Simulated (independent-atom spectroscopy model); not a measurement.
Calculated for a thin film: kinematic factor at the mean atomic weight, Rutherford cross section in the laboratory frame with L'Ecuyer screening, area = atoms × cross section. Energy loss, isotope splitting and nuclear resonances are left out, resolution is ideal, and atoms about as light as the ion give no peak. Conditions: 2 MeV ⁴He ions, scattering angle 165°.

Q: Which composition gives this spectrum?

| energy (keV) | relative intensity |
| --- | --- |
| 732 | 6.0 |
| 1438 | 21.6 |
| 1854 | 100.0 |

In this model the signal per atom, relative to the largest, is 0.00855 for the peak at 732, 0.0721 for the peak at 1438, 1.00 for the peak at 1854.

A. Ti₃PbO₇
B. TiPb₉O₁₁
C. TiPbO₃
D. Ti₂Pb₂O₅

A: A. Assignments: 732 O, 1438 Ti, 1854 Pb. Intensity over signal per atom gives O 6.0/0.00855 ≈ 700, Ti 21.6/0.0721 ≈ 300, Pb 100.0/1.00 ≈ 100, in the ratio 7 : 3 : 1.
